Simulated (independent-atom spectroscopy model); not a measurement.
**X-ray reflectivity of Sc / InSb / CaF₂ / Ti / Si**

Calculated: specular X-ray reflectivity by Parratt recursion with Névot-Croce roughness and Henke factors; no beam divergence or background; θ is the grazing angle of incidence, not 2θ. Photon energy 10000 eV; layers from the top.

```
layer  density (g/cm³)  thickness (nm)  roughness of its top (nm)
   Sc             2.65            15.6                          1
 InSb             5.43            5.07                       0.73
 CaF₂             2.73            3.95                       0.43
   Ti             3.96            45.3                       0.61
   Si             2.33       substrate                       0.62
```

(θ (°), log₁₀ R): (0.060, -0.02), (0.070, -0.02), (0.080, -0.02), (0.090, -0.02), (0.100, -0.03), (0.110, -0.03), (0.120, -0.04), (0.130, -0.04), (0.140, -0.05), (0.150, -0.06), (0.160, -0.07), (0.170, -0.08), (0.180, -0.10), (0.190, -0.13), (0.200, -0.19), (0.210, -0.32), (0.220, -0.76), (0.230, -3.68), (0.240, -2.84), (0.250, -1.72), (0.260, -2.40), (0.270, -1.48), (0.280, -1.28), (0.290, -1.45), (0.300, -1.33), (0.310, -1.13), (0.320, -1.15), (0.330, -1.35), (0.340, -1.48), (0.350, -1.44), (0.360, -1.47), (0.370, -1.68), (0.380, -2.06), (0.390, -2.47), (0.400, -2.49), (0.410, -2.24), (0.420, -2.01), (0.430, -1.91), (0.440, -1.95), (0.450, -2.05)

The reflectivity stays below one half from 0.21° on. Away from its ends the grid shows 5 minima deeper than 0.02 in log₁₀ R, and log₁₀ R is -2.1 at 0.45°.
